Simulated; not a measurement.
Ta₂NTe₂:
```xyz
5
Lattice="3.4475 0.0000 0.0000 -1.7237 2.9856 0.0000 0.0000 0.0000 38.0000" Properties=species:S:1:pos:R:3 pbc="T T F"
Te     0.0000     1.9904    15.9685
Ta     1.7237     0.9952    17.9744
N      0.0000     0.0000    19.0000
Ta     0.0000     1.9904    20.0256
Te     1.7237     0.9952    22.0315
```
Free-standing layer in the xy plane with vacuum along z and no interaction between images.

Relaxed with r²SCAN+D4.

Q: All from DFT-r²SCAN+D4 with PAW potentials, unless another level is named. Give the electronic character.

A: metallic.

Q: Predict the work function.

A: 4.03 eV.

Q: Give the gap with spin–orbit coupling.

A: none.

Space group P-3m1 (M2XT2 MXene (fcc sites)-type). The layer was typed in or built on a layer type; whether it exists free-standing was not checked. The r²SCAN+D4 relaxation kept the symmetry of its start; whether a distortion lowers the energy is not shown. The workflow began spin-polarised and lost its moments. Scalar-relativistic: spin–orbit coupling is off unless named, which matters more the heavier the elements.

Potentials: the later of the program's two PAW sets.
